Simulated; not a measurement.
WO$_{3}$ in space group P6/mmm (No. 191; W on 3f, O on 6l, O on 3g) at seven volumes, LDA in a plane-wave PAW code, shape and atoms relaxed at each. One row is withheld.

| V (Å³/atom) | P (GPa) |
|---|---|
| 13.386 | 20.82 |
| 13.827 | 13.05 |
| 14.269 | ? |
| 14.710 | -0.01 |
| 15.151 | -5.45 |
| 15.593 | -10.24 |
| 16.034 | -14.41 |

### Question
Fit the shown pressures and predict the withheld one.

### Answer
P = (3/2)B₀(x^(7/2) − x^(5/2))[1 + (3/4)(B′ − 4)(x − 1)] with x = (V₀/V)^(2/3). Least squares on the six rows gives V₀ = 14.708 Å³/atom, B₀ = 192 GPa, B′ = 3.10. At V = 14.269, x = 1.0204 and P = 6.10 GPa. The run itself gave 6.14 GPa.

The first step of the workflow began from a Materials Project structure, measured or hypothetical; the Crystallography Open Database files this formula in space group No. 191, but the cells were not matched. Whether it is the stable phase at ambient conditions was not checked. The LDA relaxation kept the symmetry of its start. At this level the phase is dynamically unstable (imaginary phonons). The run is not spin-polarised. No Hubbard U is applied. Spin–orbit coupling is left out wherever it is not named.

Potentials: the later of the program's two PAW sets.
